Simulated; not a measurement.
Consider the following.

WC:
```xyz
2
Lattice="0.0000 2.1824 2.1824 2.1824 0.0000 2.1824 2.1824 2.1824 0.0000" Properties=species:S:1:pos:R:3 pbc="T T T"
W      0.0000     0.0000     0.0000
C      2.1824     2.1824     2.1824
```

This is the r²SCAN-relaxed structure.

Problem. All from r²SCAN (plane waves, PAW), unless another level is named. Estimate the Hill bulk and shear moduli.

Solution. 382 and 180 GPa.

Problem. Predict the highest zone-centre frequency.

Solution. 372 cm⁻¹.

Space group Fm-3m (rock salt). The first step of the workflow began from a Materials Project structure, measured or hypothetical; the Crystallography Open Database copy checked does not list it. It is not the phase usual at ambient conditions (space group No. 187). The cell was relaxed with r²SCAN under the symmetry of its start; of distortions, only those at the zone centre were tested. The run is not spin-polarised. Its formation energy is positive at this level, so the cell may be metastable or incomplete. As this level gives no gap, shear constants depend on the k-mesh and smearing (Fermi–Dirac, 0.1 eV here). As this level gives no gap, phonon frequencies hold no LO–TO term and depend on the k-mesh and smearing (Fermi–Dirac, 0.1 eV here). Spin–orbit coupling is left out wherever it is not named.

Potentials: the later of the program's two PAW sets.
